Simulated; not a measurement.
Input:

Input:
```yaml
crystal:
  lattice:
    - [-1.8252758179, 1.8252758179, 4.4541667104]
    - [1.8252758179, -1.8252758179, 4.4541667104]
    - [1.8252758179, 1.8252758179, -4.4541667104]
  atoms:
    - { symbol: Lu, position: [0.0, 0.0, 0.0] }
    - { symbol: Au, position: [0.6643841278, 0.6643841278, 0.0] }
    - { symbol: Au, position: [0.3356158722, 0.3356158722, 0.0] }
kpoints:
  mp_grid: { grid: [16, 16, 16] }
  band_path:
    path:
      - [[0.0, 0.0, 0.0], [0.0, 0.0, 0.5], [0.25, 0.25, 0.25], [0.0, 0.5, 0.0], [0.0, 0.0, 0.0], [0.5, 0.5, -0.5], [0.2919820917, 0.7080179083, -0.2919820917]]  # Γ-X-P-N-Γ-M-S
      - [[-0.2919820917, 0.2919820917, 0.2919820917], [0.0, 0.0, 0.0]]  # S_0-Γ
      - [[0.0, 0.0, 0.5], [-0.0839641835, 0.0839641835, 0.5]]  # X-R
      - [[0.5, 0.5, -0.0839641835], [0.5, 0.5, -0.5]]  # G-M
    npoints: 12
hamiltonian:
  xc: r2scan
  pseudopotentials: { kind: paw }
scf:
  n_extra_bands: 8
  convergence: { dr2_threshold: 0.0000000001 }
  occupations: { method: gaussian, width: 0.1 }
checkpoint: { write: metal.run }
output:
  forces: true
  stress: true
  eigenvalues: true
  cutoff_correction: 700 eV
  dos:
    e_range: [-15.0, 12.0]
    de: 0.05
    nscf_kmesh: { grid: [24, 24, 24] }
    projected: { site_lists: { cell: [Au, Lu] } }
```

Output (shortened):

```
Lu: projections on atomic orbitals take those of the free atom [Kr 4d10] 4f14 5s2 5p6 5d1 6s2, of charge +0.00 (hamiltonian.pseudopotentials.projection_atoms) …
Pseudopotential: Lu, paw, valence charge 25
Pseudopotential: Au, paw, valence charge 19
Functional definition: r2SCAN
Crystal: 3 atoms, lattice volume = 59.359 Å³
Basis set: ecut = 500 eV, 1509 PW (Γ), exchange–correlation on 160×160×160 points (64 copies of the dense FFT grid, shifted against one another)
Bands: 40, of which v1, the nominal top of the filled ones, is band 32 counted from 1 (31 counted from 0)
Symmetry: 16 space group operations
Space group: I4/mmm (ITA 139), of the structure as read, at distance tolerance 3.9e-5 Å
k-points: 349 of 4096
SCF iter   1: F=—  HF=-41073.492809 eV  |F-HF|=—  |Δ(HF+E_count)|=         —  Δρ=1.24e-2  dr2=1.07e-1  dr2_τ=4.30e-2  ethr=1.77e-3  ⟨swp⟩=5.6  Hψ=64278  notcnv=0  defer=1
preconditioner: auto → Kerker (q_TF=auto, 2.756 Å⁻¹)
SCF iter   2: F=—  HF=-41073.504681 eV  |F-HF|=—  |Δ(HF+E_count)|=   1.19e-2  Δρ=6.87e-3  dr2=3.36e-2  dr2_τ=4.65e-3  ethr=1.69e-4  ⟨swp⟩=3.6  Hψ=36809  notcnv=0  defer=1015
SCF iter   3: F=—  HF=-41073.493150 eV  |F-HF|=—  |Δ(HF+E_count)|=   1.15e-2  Δρ=3.93e-3  dr2=1.24e-2  dr2_τ=8.28e-4  ethr=5.34e-5  ⟨swp⟩=2.8  Hψ=23016  notcnv=0  defer=1015
SCF iter   4: F=—  HF=-41073.492731 eV  |F-HF|=—  |Δ(HF+E_count)|=   4.19e-4  Δρ=1.67e-3  dr2=1.93e-3  dr2_τ=1.03e-4  ethr=1.97e-5  ⟨swp⟩=2.2  Hψ=25251  notcnv=0  defer=1012
SCF iter   5: F=—  HF=-41073.492963 eV  |F-HF|=—  |Δ(HF+E_count)|=   2.33e-4  Δρ=4.19e-4  dr2=2.31e-4  dr2_τ=7.15e-6  ethr=3.06e-6  ⟨swp⟩=2.0  Hψ=23647  notcnv=0  defer=1012
SCF iter   6: F=—  HF=-41073.492956 eV  |F-HF|=—  |Δ(HF+E_count)|=   7.61e-6  Δρ=1.49e-4  dr2=9.38e-6  dr2_τ=1.62e-6  ethr=3.67e-7  ⟨swp⟩=2.0  Hψ=23743  notcnv=0  defer=1012
SCF iter   7: F=—  HF=-41073.492954 eV  |F-HF|=—  |Δ(HF+E_count)|=   1.81e-6  Δρ=2.97e-5  dr2=8.37e-7  dr2_τ=1.54e-8  ethr=1.49e-8  ⟨swp⟩=2.1  Hψ=22727  notcnv=0  defer=1012
SCF iter   8: F=—  HF=-41073.492956 eV  |F-HF|=—  |Δ(HF+E_count)|=   2.11e-6  Δρ=1.29e-5  dr2=1.88e-7  dr2_τ=6.26e-9  ethr=1.33e-9  ⟨swp⟩=2.0  Hψ=22875  notcnv=0  defer=1012
SCF iter  11: F=-41073.492956 eV  HF=-41073.492956 eV  |F-HF|=3.64e-11  |Δ(HF+E_count)|=  1.38e-10  Δρ=3.38e-7  dr2=7.03e-11  dr2_τ=4.62e-12  ethr=1.00e-12  ⟨swp⟩=13.1  Hψ=86069  notcnv=0
SCF 1 converged in 11 iterations: F = -41073.492956 eV  dr2 = 7.03e-11
NSCF: frozen V_eff on 112 k-points
NSCF: frozen V_eff on 1063 k-points
SCF converged after 11 iterations
Free energy (F): -41073.492956 eV
Harris-Foulkes:  -41073.492956 eV  (|F-HF|=3.64e-11)
Internal energy: -41073.488753 eV  (E = F + TS)
E sigma→0 (E₀):  -41073.490855 eV
Entropy (-TS):   -0.004203 eV (-1.401 meV/atom)
Estimated correction to a cutoff of 700 eV: -0.004897 eV
Fermi energy:    18.780697 eV
--- Per-component energies (eV) ---
  E_band       = -431.060605
  E_kinetic    = 1631.027288
  E_local      = -9817.507412  (includes V_loc(G=0)·N_el)
  E_nonlocal   = 715.487321
  E_hartree    = 4138.404535
  E_xc         = -653.663083
  E_vxc        = -911.052983  (∫ρ·V_xc dr)
  E_paw        = -26843.169026  (= ΣΔE_a)
  E_vpaw       = -384.691520  (= ΣTr[D̂ρ^β])
  E_aug_tail   = 0.001398  (compensation charges beyond the density's cutoff)
  E_vtau       = 58.866232  (kinetic-family band-sum trace: ∫τ·v_τ [+ j·A + Jᵃ·Aᵃ] dr)
  E_ewald      = -10244.394648
  E_core_change = 0.324876  (= ΣΔE_core)
  E_smearing   = -0.004203  (= −TS)
  E_closure    = 0.000000  (closes the sum)
  Σ components = -41073.492956   (vs F -41073.492956, Δ=0.00e0)
  [band-id]    e_kinetic+e_local+e_nonlocal+2·e_hartree+e_vxc+e_vpaw+e_augmentation_tail+e_vtau = -431.060608   (vs E_band -431.060605, Δ=-3.06e-6)
--- Forces (eV/Å), atoms counted from 1 ---
  atom   1  Lu     0.00000000     0.00000000     0.00000000
  atom   2  Au     0.00000000     0.00000000    -0.00040785
  atom   3  Au     0.00000000     0.00000000     0.00040785
  max |Σ_I F_I| component: 3.47e-17 eV/Å
--- Stress (GPa, compression-positive) ---
       -0.006102       0.000000       0.000000
        0.000000      -0.006102       0.000000
        0.000000       0.000000      -0.012253
  P = ⅓ Tr σ = -0.0082 GPa (-0.082 kbar)
--- Band table (eV; the first three rows and the last of 349) ---
  k-point 0: bands = ["-89.4633", "-89.4567", "-40.3528", "-40.2936", "-40.2936", "-40.2692", "-40.2488", "-40.2488", "-39.1812", "-9.2435", "-9.1810", "-9.1810", "9.6699", "12.6568", "13.3069", "13.3343", "13.4888", "13.4959", "13.4959", "13.6079", …
  k-point 1: bands = ["-89.4632", "-89.4568", "-40.3525", "-40.2940", "-40.2938", "-40.2676", "-40.2510", "-40.2488", "-39.1806", "-9.2420", "-9.1874", "-9.1864", "9.7926", "12.6924", "13.2341", "13.3400", "13.4394", "13.4912", "13.5451", "13.5723", …
  k-point 2: bands = ["-89.4629", "-89.4570", "-40.3518", "-40.2953", "-40.2939", "-40.2636", "-40.2572", "-40.2487", "-39.1790", "-9.2380", "-9.2049", "-9.2018", "10.1421", "12.7969", "13.0262", "13.3154", "13.4619", "13.4772", "13.5316", "13.5926", …
  k-point 348: bands = ["-89.4615", "-89.4585", "-40.3278", "-40.2990", "-40.2984", "-40.2984", "-40.2439", "-40.2439", "-39.1758", "-9.2581", "-9.1792", "-9.1792", "11.7025", "12.1540", "12.3050", "12.5486", "13.1718", "13.1718", "13.2362", "13.5672", …
```

Cost: around 6 core-minutes (rough) on shared cores.

The first step of the workflow began from a Materials Project structure, measured or hypothetical; the Crystallography Open Database copy checked does not list it. Whether it is the stable phase at ambient conditions was not checked. Symmetry was held in the r²SCAN relaxation; whether a distortion lowers the energy is not shown. Scalar-relativistic: spin–orbit coupling is off unless named, which matters more the heavier the elements.

Potentials: the later of the program's two PAW sets.

The program is a plane-wave DFT code.
